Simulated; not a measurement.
Rb₃InS₃ in space group C2/m (No. 12; Pearson symbol mS28) under volume change, the unnamed program at the r²SCAN level (PAW), shape and atoms relaxed at each volume.

| V (Å³/atom) | E − E(relaxed) (meV/atom) | P (GPa) | gap on the k-mesh (eV) |
|---|---|---|---|
| 31.119 | 20.0 | 2.23 | 2.97 |
| 32.145 | 8.4 | 1.40 | 2.92 |
| 33.171 | ? | ? | ? |
| 34.197 | 0.0 | 0.00 | 2.80 |
| 35.223 | 1.8 | -0.55 | 2.73 |
| 36.249 | ? | ? | ? |
| 37.275 | 14.3 | -1.36 | 2.62 |

Problem. What belongs in the gaps?

Solution. 
- 33.171, E − E(relaxed) (meV/atom): 2.0
- 33.171, P (GPa): 0.65
- 33.171, gap on the k-mesh (eV): 2.86
- 36.249, E − E(relaxed) (meV/atom): 6.7
- 36.249, P (GPa): -1.01
- 36.249, gap on the k-mesh (eV): 2.67

Problem. What does a third-order Birch–Murnaghan fit give for V₀, B₀ and B′?

Solution. V₀ = 34.20 Å³/atom, B₀ = 19.3 GPa, B′ = 4.3.

Problem. How does the gap respond to pressure near equilibrium?

Solution. dE_g/d ln V ≈ -2.0 eV, so dE_g/dP = −(dE_g/d ln V)/B₀ ≈ 100 meV/GPa (for the gap sampled on this mesh).

The first step of the workflow began from a Materials Project structure, measured or hypothetical; the Crystallography Open Database copy checked does not list it. Its standing as an ambient phase is unchecked. Symmetry was held in the r²SCAN relaxation; its stability against distortions is not shown here. Spin–orbit coupling is left out wherever it is not named.

Potentials: the later of the program's two PAW sets.
